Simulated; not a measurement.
Density of states of a Al5Ni12 cell (a crystal with Al atoms taken out, relaxed), per eV and atom, broadened by Gaussian smearing of width 0.1 eV and averaged over bins of 0.3 eV, from 8 eV under the Fermi level at most up to where the solved bands end.

Theory: DFT PBE, scalar-relativistic, plane waves, PAW.

Settings: cutoff 420 eV, Γ-centred mesh 6×6×6 on the computed 17-atom cell, Gaussian smearing of 0.10 eV; no spin polarisation.

```yaml
crystal:
  lattice:
    - [1.97826, -3.42646, 4.88975]
    - [1.97826, 3.42648, 4.88976]
    - [-3.95654, 0.00000, 4.88976]
  atoms:
    - { symbol: Al, position: [0.08656, 0.75520, 0.42016] }
    - { symbol: Al, position: [0.44240, 0.11104, 0.77600] }
    - { symbol: Al, position: [0.20808, 0.57165, 0.95779] }
    - { symbol: Al, position: [0.62418, 0.87673, 0.23661] }
    - { symbol: Al, position: [0.90300, 0.29283, 0.54169] }
    - { symbol: Ni, position: [0.80985, 0.47850, 0.14346] }
    - { symbol: Ni, position: [0.27065, 0.93930, 0.60425] }
    - { symbol: Ni, position: [0.62893, 0.29758, 0.96254] }
    - { symbol: Ni, position: [0.05583, 0.40392, 0.76844] }
    - { symbol: Ni, position: [0.43484, 0.72448, 0.06887] }
    - { symbol: Ni, position: [0.73526, 0.10348, 0.38944] }
    - { symbol: Ni, position: [0.47463, 0.51743, 0.53284] }
    - { symbol: Ni, position: [0.84878, 0.86788, 0.80824] }
    - { symbol: Ni, position: [0.19924, 0.14328, 0.18238] }
    - { symbol: Ni, position: [0.67787, 0.68909, 0.65691] }
    - { symbol: Ni, position: [0.02044, 0.99195, 0.01147] }
    - { symbol: Ni, position: [0.32330, 0.34652, 0.35405] }
```

```tsv
E − E_F (eV)	total	Ni 3d	Al 3p	Ni 4s	Al 3s
-7.90	0.108	0.003	0.028	0.042	0.033
-7.60	0.146	0.006	0.039	0.052	0.046
-7.30	0.157	0.008	0.044	0.053	0.049
-7.00	0.179	0.012	0.050	0.057	0.057
-6.70	0.165	0.015	0.045	0.047	0.054
-6.40	0.205	0.025	0.055	0.052	0.069
-6.10	0.236	0.038	0.054	0.052	0.087
-5.80	0.225	0.044	0.049	0.048	0.079
-5.50	0.194	0.046	0.055	0.044	0.045
-5.20	0.309	0.083	0.099	0.070	0.052
-4.90	0.357	0.123	0.106	0.068	0.055
-4.60	0.391	0.163	0.102	0.069	0.051
-4.30	0.423	0.196	0.109	0.075	0.037
-4.00	0.612	0.352	0.123	0.092	0.036
-3.70	0.770	0.518	0.112	0.104	0.023
-3.40	1.204	0.934	0.145	0.090	0.016
-3.10	1.340	1.106	0.140	0.059	0.009
-2.80	1.813	1.580	0.146	0.039	0.010
-2.50	2.295	2.065	0.140	0.026	0.009
-2.20	1.986	1.774	0.128	0.022	0.011
-1.90	1.588	1.405	0.115	0.018	0.011
-1.60	1.899	1.757	0.077	0.020	0.009
-1.30	1.840	1.723	0.056	0.018	0.010
-1.00	2.288	2.181	0.044	0.022	0.011
-0.70	2.994	2.861	0.048	0.034	0.021
-0.40	1.462	1.370	0.035	0.023	0.016
-0.10	0.853	0.718	0.065	0.033	0.017
0.20	0.604	0.432	0.094	0.037	0.020
0.50	0.395	0.245	0.083	0.030	0.018
0.80	0.418	0.231	0.108	0.033	0.023
1.10	0.340	0.166	0.098	0.031	0.022
```

The columns after the total are the largest Löwdin projections on the valence shells of the potentials, so they needn't add up, and the weight of a shell that a potential lacks goes to other orbitals. The cell has no gap on the mesh.

Cost: 2 runs of about 8.2 core-minutes in all (earlier runs that led there not counted), on AMD EPYC 9R45 (Zen 5) (shared hosts).